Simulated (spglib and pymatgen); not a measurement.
# GaS structure problem

A powder of GaS is hexagonal.

Simulated powder pattern, Cu Kα1, λ = 1.54056 Å (kinematic, ideal powder, no thermal factors, no anomalous dispersion; the 18 strongest lines at most, above 1 %, up to 2θ = 90°):

```tsv
2θ (°)	I/Imax (%)
11.06	89
22.23	53
28.68	82
29.23	16
30.83	90
33.33	24
33.62	14
44.76	100
50.81	57
52.17	12
54.55	36
56.11	21
59.39	11
60.62	12
62.31	14
70.00	25
77.77	12
77.98	12
```

### Question
Assign Miller indices and find the cell.

### Answer
Centring P, a = b = 3.591 Å, c = 15.982 Å, α = β = 90.00°, γ = 120.00°. Lines: 11.06° (0002), 22.23° (0004), 28.68° (1 0 -1 0), 29.23° (1 0 -1 1), 30.83° (1 0 -1 2), 33.33° (1 0 -1 3), 33.62° (0006), 44.76° (1 0 -1 6), 50.81° (1 1 -2 0), 52.17° (1 1 -2 2), 54.55° (1 0 -1 8), 56.11° (1 1 -2 4), 59.39° (2 0 -2 0), 60.62° (2 0 -2 2), 62.31° (1 1 -2 6), 70.00° (2 0 -2 6), 77.77° (2 0 -2 8), 77.98° (1 0 -1 12). The structure behind the pattern has space group P6₃/mmc (No. 194); the lines alone need not fix it.

The structure is the DFT-relaxed one (GGA, GGA+U or r2SCAN) of Materials Project entry mp-556742. Analysis: spglib and pymatgen, 0.01 Å.
